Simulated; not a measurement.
Geometry optimisation: input, command and trajectory.

```yaml
crystal:
  lattice:
    - [5.2685415175, 0.0, 0.0]
    - [0.0, -5.2685415175, 0.0]
    - [0.0, 0.0, -5.2685415175]
  atoms:
    - { symbol: Ti, position: [0.0, 1.0, 1.0] }
    - { symbol: Ti, position: [0.5, 0.5, 1.0] }
    - { symbol: Ti, position: [0.5, 1.0, 0.5] }
    - { symbol: Ti, position: [0.0, 0.5, 0.5] }
    - { symbol: Sn, position: [0.5, 0.0, 0.0] }
    - { symbol: Sn, position: [0.0, 0.5, 0.0] }
    - { symbol: Sn, position: [0.0, 0.0, 0.5] }
    - { symbol: C, position: [0.5, 0.5, 0.5] }
basis:
  ecutwfc: 500
kpoints:
  mp_grid: { grid: [8, 8, 8] }
hamiltonian:
  xc: r2scan
scf:
  occupations: { method: gaussian, width: 0.1 }
output:
  forces: true
  stress: true
  eigenvalues: true
  write_density: true
  write_potential: true
  elf: true
  volumetric_format: npy
relax:
  adjacent_minimum: "off"
  f_tol: 0.015
  max_steps: 60
  cell: { stress_tol: 0.15 }
```

```bash
dft run input.yaml --threads 1 --pin off --max-ram 2560MiB --backend cpu --events-out ev --progress --plain --runs-dir out
```

Level of theory: DFT r2SCAN, scalar-relativistic, plane waves, PAW.

Of 5 frames 5 are shown, positions in Å and forces in eV/Å; the SCF threshold varies from step to step. Steps run on the plane waves of an earlier cell, with a Pulay correction in the pressure. The basis is chosen afresh for the last frame, the zero of the energies, and at times for earlier ones too; energy and pressure step there, also at an unchanged geometry.

```xyz
8
Lattice="5.2685 0.0000 0.0000 0.0000 -5.2685 0.0000 0.0000 0.0000 -5.2685" Properties=species:S:1:pos:R:3:forces:R:3 pbc="T T T" step=1 free_energy_over_end_meV_per_atom=14.30 pressure_GPa=5.38
Ti    0.0000   -5.2685   -5.2685    0.0000    0.0000    0.0000
Ti    2.6343   -2.6343   -5.2685    0.0000    0.0000    0.0000
Ti    2.6343   -5.2685   -2.6343    0.0000    0.0000    0.0000
Ti    0.0000   -2.6343   -2.6343    0.0000    0.0000    0.0000
Sn    2.6343    0.0000    0.0000    0.0000    0.0000    0.0000
Sn    0.0000   -2.6343    0.0000    0.0000    0.0000    0.0000
Sn    0.0000    0.0000   -2.6343    0.0000    0.0000    0.0000
C     2.6343   -2.6343   -2.6343    0.0000    0.0000    0.0000
8
Lattice="5.4199 0.0000 0.0000 0.0000 -5.4199 0.0000 0.0000 0.0000 -5.4199" Properties=species:S:1:pos:R:3:forces:R:3 pbc="T T T" step=2 free_energy_over_end_meV_per_atom=9.06 pressure_GPa=-3.58
Ti    0.0000   -5.4199   -5.4199    0.0000    0.0000    0.0000
Ti    2.7099   -2.7099   -5.4199    0.0000    0.0000    0.0000
Ti    2.7099   -5.4199   -2.7099    0.0000    0.0000    0.0000
Ti    0.0000   -2.7099   -2.7099    0.0000    0.0000    0.0000
Sn    2.7099    0.0000    0.0000    0.0000    0.0000    0.0000
Sn    0.0000   -2.7099    0.0000    0.0000    0.0000    0.0000
Sn    0.0000    0.0000   -2.7099    0.0000    0.0000    0.0000
C     2.7099   -2.7099   -2.7099    0.0000    0.0000    0.0000
8
Lattice="5.3573 0.0000 0.0000 0.0000 -5.3573 0.0000 0.0000 0.0000 -5.3573" Properties=species:S:1:pos:R:3:forces:R:3 pbc="T T T" step=3 free_energy_over_end_meV_per_atom=0.40 pressure_GPa=-0.29
Ti    0.0000   -5.3573   -5.3573    0.0000    0.0000    0.0000
Ti    2.6787   -2.6787   -5.3573    0.0000    0.0000    0.0000
Ti    2.6787   -5.3573   -2.6787    0.0000    0.0000    0.0000
Ti    0.0000   -2.6787   -2.6787    0.0000    0.0000    0.0000
Sn    2.6787    0.0000    0.0000    0.0000    0.0000    0.0000
Sn    0.0000   -2.6787    0.0000    0.0000    0.0000    0.0000
Sn    0.0000    0.0000   -2.6787    0.0000    0.0000    0.0000
C     2.6787   -2.6787   -2.6787    0.0000    0.0000    0.0000
8
Lattice="5.3520 0.0000 0.0000 0.0000 -5.3520 0.0000 0.0000 0.0000 -5.3520" Properties=species:S:1:pos:R:3:forces:R:3 pbc="T T T" step=4 free_energy_over_end_meV_per_atom=0.33 pressure_GPa=0.02
Ti    0.0000   -5.3520   -5.3520    0.0000    0.0000    0.0000
Ti    2.6760   -2.6760   -5.3520    0.0000    0.0000    0.0000
Ti    2.6760   -5.3520   -2.6760    0.0000    0.0000    0.0000
Ti    0.0000   -2.6760   -2.6760    0.0000    0.0000    0.0000
Sn    2.6760    0.0000    0.0000    0.0000    0.0000    0.0000
Sn    0.0000   -2.6760    0.0000    0.0000    0.0000    0.0000
Sn    0.0000    0.0000   -2.6760    0.0000    0.0000    0.0000
C     2.6760   -2.6760   -2.6760    0.0000    0.0000    0.0000
8
Lattice="5.3520 0.0000 0.0000 0.0000 -5.3520 0.0000 0.0000 0.0000 -5.3520" Properties=species:S:1:pos:R:3:forces:R:3 pbc="T T T" step=5 free_energy_over_end_meV_per_atom=0.00 pressure_GPa=0.03
Ti    0.0000   -5.3520   -5.3520    0.0000    0.0000    0.0000
Ti    2.6760   -2.6760   -5.3520    0.0000    0.0000    0.0000
Ti    2.6760   -5.3520   -2.6760    0.0000    0.0000    0.0000
Ti    0.0000   -2.6760   -2.6760    0.0000    0.0000    0.0000
Sn    2.6760    0.0000    0.0000    0.0000    0.0000    0.0000
Sn    0.0000   -2.6760    0.0000    0.0000    0.0000    0.0000
Sn    0.0000    0.0000   -2.6760    0.0000    0.0000    0.0000
C     2.6760   -2.6760   -2.6760    0.0000    0.0000    0.0000
```

The run took 3.3 min on 1 thread of AMD EPYC 7R43 64-Core Processor (Zen 3) (shared host), peak memory 0.92 GiB.